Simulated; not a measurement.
Task: SiMo₃ (A15 (Cr3Si type), space group No. 223) is relaxed with r²SCAN in a plane-wave PAW code. What lattice parameters of the conventional cell result?

Result: a = 4.883 Å.

Task: Is it a metal or does it have a gap at this level?

Result: No gap at this level.

Space group Pm-3n (A15 (Cr3Si type)). The r²SCAN relaxation kept the symmetry of its start. The run is not spin-polarised. Spin–orbit coupling is left out wherever it is not named.

Potentials: the later of the program's two PAW sets.
